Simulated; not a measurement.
Input:

Input:
```yaml
crystal:
  lattice:
    - [3.7524594593, -2.1963995468, 0.0]
    - [3.7524594593, 2.1963995468, 0.0]
    - [0.0, 0.0, 9.6232589671]
  atoms:
    - { symbol: I, position: [0.8263940551, 0.1736059449, 0.1227657382] }
    - { symbol: I, position: [0.1736059449, 0.8263940551, 0.8772342618] }
    - { symbol: I, position: [0.3263940551, 0.6736059449, 0.3772342618] }
    - { symbol: I, position: [0.6736059449, 0.3263940551, 0.6227657382] }
kpoints:
  mp_grid: { grid: [7, 7, 3] }
  band_path:
    path:
      - [[0.0, 0.0, 0.0], [0.5, 0.5, 0.0], [0.3356506537, 0.6643493463, 0.0]]  # Γ-Y-F_0
      - [[-0.3356506537, 0.3356506537, 0.0], [0.0, 0.0, 0.0], [0.0, 0.0, 0.5], [-0.3356506537, 0.3356506537, 0.5]]  # Δ_0-Γ-Z-B_0
      - [[0.3356506537, 0.6643493463, 0.5], [0.5, 0.5, 0.5], [0.5, 0.5, 0.0]]  # G_0-T-Y
      - [[0.0, 0.0, 0.0], [0.0, 0.5, 0.0], [0.0, 0.5, 0.5], [0.0, 0.0, 0.5], [0.5, 0.5, 0.5]]  # Γ-S-R-Z-T
      - [VBM, CBM]
    npoints: 10
basis: { xc_grid: 2 }
hamiltonian:
  xc: pbesol
  pseudopotentials: { kind: paw }
scf:
  n_extra_bands: 8
  convergence: { dr2_threshold: 0.0000000001 }
  occupations: { method: fixed }
checkpoint: { write: static.run }
output:
  forces: true
  stress: true
  eigenvalues: true
  cutoff_correction: 700 eV
  dos:
    e_range: [-15.0, 12.0]
    de: 0.05
    nscf_kmesh: { grid: [11, 11, 5] }
    projected: { site_lists: { cell: [I] } }
```

Output (shortened):

```
Pseudopotential: I, paw, valence charge 17
Functional definition: PBEsol
Crystal: 4 atoms, lattice volume = 158.628 Å³
Basis set: ecut = 420 eV, 3127 PW (Γ), exchange–correlation on 60×60×144 points (8 copies of the dense FFT grid, shifted against one another)
Bands: 42, of which v1, the nominal top of the filled ones, is band 34 counted from 1 (33 counted from 0)
Symmetry: 8 space group operations
Space group: Cmce (ITA 64), of the structure as read, at distance tolerance 5.4e-5 Å
k-points: 32 of 147
SCF iter   1: F=—  HF=-29729.154895 eV  |F-HF|=—  |Δ(HF+E_count)|=         —  Δρ=1.96e-3  dr2=3.95e-3  ethr=1.77e-3  ⟨swp⟩=5.4  Hψ=4680  notcnv=0  defer=187
preconditioner: auto → Resta (q_TF=auto, 2.369 Å⁻¹)
SCF iter   2: F=—  HF=-29729.154003 eV  |F-HF|=—  |Δ(HF+E_count)|=   8.91e-4  Δρ=1.23e-3  dr2=1.70e-3  ethr=5.80e-6  ⟨swp⟩=2.8  Hψ=2435  notcnv=0  defer=192
SCF iter   3: F=—  HF=-29729.154332 eV  |F-HF|=—  |Δ(HF+E_count)|=   3.29e-4  Δρ=5.35e-4  dr2=4.16e-4  ethr=2.51e-6  ⟨swp⟩=2.5  Hψ=2423  notcnv=0  defer=192
SCF iter   4: F=—  HF=-29729.154065 eV  |F-HF|=—  |Δ(HF+E_count)|=   2.68e-4  Δρ=1.93e-4  dr2=5.72e-5  ethr=6.12e-7  ⟨swp⟩=2.0  Hψ=2399  notcnv=0  defer=192
SCF iter   5: F=—  HF=-29729.154051 eV  |F-HF|=—  |Δ(HF+E_count)|=   1.35e-5  Δρ=2.98e-5  dr2=1.80e-6  ethr=8.42e-8  ⟨swp⟩=2.0  Hψ=2335  notcnv=0  defer=192
SCF iter   6: F=—  HF=-29729.154051 eV  |F-HF|=—  |Δ(HF+E_count)|=   4.85e-7  Δρ=9.27e-6  dr2=1.85e-7  ethr=2.65e-9  ⟨swp⟩=2.0  Hψ=2368  notcnv=0  defer=192
SCF iter   7: F=—  HF=-29729.154051 eV  |F-HF|=—  |Δ(HF+E_count)|=   4.65e-8  Δρ=5.00e-6  dr2=3.39e-8  ethr=2.72e-10  ⟨swp⟩=2.0  Hψ=2335  notcnv=0  defer=192
SCF iter   8: F=—  HF=-29729.154051 eV  |F-HF|=—  |Δ(HF+E_count)|=   2.01e-8  Δρ=3.76e-7  dr2=2.92e-10  ethr=4.99e-11  ⟨swp⟩=2.0  Hψ=2335  notcnv=0  defer=192
SCF iter   9: F=-29729.154051 eV  HF=-29729.154051 eV  |F-HF|=2.55e-11  |Δ(HF+E_count)|=  1.96e-10  Δρ=1.17e-7  dr2=2.44e-11  ethr=1.00e-12  ⟨swp⟩=18.1  Hψ=8682  notcnv=0
SCF 1 converged in 9 iterations: F = -29729.154051 eV  dr2 = 2.44e-11
NSCF: frozen V_eff on 52 k-points
NSCF: frozen V_eff on 52 k-points
NSCF: frozen V_eff on 52 k-points
NSCF: frozen V_eff on 52 k-points
NSCF: frozen V_eff on 52 k-points
NSCF: frozen V_eff on 12 k-points
NSCF: frozen V_eff on 29 k-points
NSCF: frozen V_eff on 52 k-points
NSCF: frozen V_eff on 4 k-points
NSCF: frozen V_eff on 26 k-points
NSCF: frozen V_eff on 28 k-points
NSCF: frozen V_eff on 4 k-points
NSCF: frozen V_eff on 16 k-points
NSCF: frozen V_eff on 10 k-points
NSCF: frozen V_eff on 9 k-points
NSCF: frozen V_eff on 5 k-points
NSCF: frozen V_eff on 125 k-points
NSCF: frozen V_eff on 108 k-points
SCF converged after 9 iterations
Free energy (F): -29729.154051 eV
Harris-Foulkes:  -29729.154051 eV  (|F-HF|=2.55e-11)
Internal energy: -29729.154051 eV  (E = F + TS)
E sigma→0 (E₀):  -29729.154051 eV
Estimated correction to a cutoff of 700 eV: -0.005364 eV
Fermi energy:    5.762373 eV
--- Per-component energies (eV) ---
  E_band       = -1543.776389
  E_kinetic    = 755.739506
  E_local      = -7892.458201  (includes V_loc(G=0)·N_el)
  E_nonlocal   = -360.581078
  E_hartree    = 4060.661220
  E_xc         = -507.951074
  E_vxc        = -512.500161  (∫ρ·V_xc dr)
  E_paw        = -18938.981521  (= ΣΔE_a)
  E_vpaw       = -1655.298895  (= ΣTr[D̂ρ^β])
  E_aug_tail   = 0.000062  (compensation charges beyond the density's cutoff)
  E_ewald      = -6847.231533
  E_core_change = 1.648568  (= ΣΔE_core)
  E_smearing   =  0.000000  (= −TS)
  E_closure    = 0.000000  (closes the sum)
  Σ components = -29729.154051   (vs F -29729.154051, Δ=0.00e0)
  [band-id]    e_kinetic+e_local+e_nonlocal+2·e_hartree+e_vxc+e_vpaw+e_augmentation_tail = -1543.776327   (vs E_band -1543.776389, Δ=6.24e-5)
--- Forces (eV/Å), atoms counted from 1 ---
  atom   1  I      0.00000000     0.00004013    -0.00008375
  atom   2  I      0.00000000    -0.00004013     0.00008375
  atom   3  I      0.00000000     0.00004013     0.00008375
  atom   4  I      0.00000000    -0.00004013    -0.00008375
  max |Σ_I F_I| component: 1.73e-18 eV/Å
--- Stress (GPa, compression-positive) ---
        0.000236       0.000000       0.000000
        0.000000      -0.000412       0.000000
        0.000000       0.000000       0.000365
  P = ⅓ Tr σ = 0.0001 GPa (0.001 kbar)
--- Band table (eV; the first three rows and the last of 32) ---
  k-point 0: bands = ["-39.2635", "-39.2534", "-39.1960", "-39.1877", "-39.1865", "-39.1776", "-39.1680", "-39.1614", "-39.0941", "-39.0930", "-39.0760", "-39.0749", "-38.8696", "-38.8689", "-38.8684", "-38.8677", "-38.8651", "-38.8625", "-38.8610", …
  k-point 1: bands = ["-39.2612", "-39.2562", "-39.1933", "-39.1892", "-39.1851", "-39.1809", "-39.1656", "-39.1626", "-39.0939", "-39.0933", "-39.0757", "-39.0751", "-38.8695", "-38.8692", "-38.8681", "-38.8678", "-38.8647", "-38.8635", "-38.8598", …
  k-point 2: bands = ["-39.2629", "-39.2538", "-39.1957", "-39.1880", "-39.1861", "-39.1781", "-39.1677", "-39.1617", "-39.0941", "-39.0930", "-39.0760", "-39.0749", "-38.8697", "-38.8690", "-38.8683", "-38.8676", "-38.8647", "-38.8624", "-38.8610", …
  k-point 31: bands = ["-39.2608", "-39.2563", "-39.1932", "-39.1894", "-39.1847", "-39.1810", "-39.1656", "-39.1628", "-39.0939", "-39.0933", "-39.0757", "-39.0750", "-38.8693", "-38.8690", "-38.8679", "-38.8676", "-38.8642", "-38.8632", "-38.8599", …
```

Cost: roughly 2.3 core-minutes on shared cores.

Symmetry was held in the PBEsol relaxation. A crystal of weakly bound units computed without a dispersion correction: the cell and the soft elastic constants depend strongly on that. Scalar-relativistic: spin–orbit coupling is off unless named, which matters more the heavier the elements.

Potentials: the later of the program's two PAW sets.

The program is a plane-wave DFT code.
